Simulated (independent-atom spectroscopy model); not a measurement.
Calculated by the mixture rule from the Elam, Ravel and Sieber tables (narrow beam). Densities come from database cells, mostly DFT-relaxed, and some compounds are hypothetical. Photon energy 8.048 keV.

Task: Order these materials by narrow-beam half-value layer (mm), smallest first.
A. CeSn₃ (7.881 g/cm³)
B. Ba₄PrGdCu₆O₁₄ (6.632 g/cm³)
C. Er₃Mg (7.583 g/cm³)
D. Na₅WO₅ (4.054 g/cm³)
E. BaSrSmBiO₆ (6.717 g/cm³)
F. Rb₃NdF₆ (3.508 g/cm³)

Result: A (0.00314), E (0.00412), B (0.00474), C (0.00721), F (0.0117), D (0.0184).
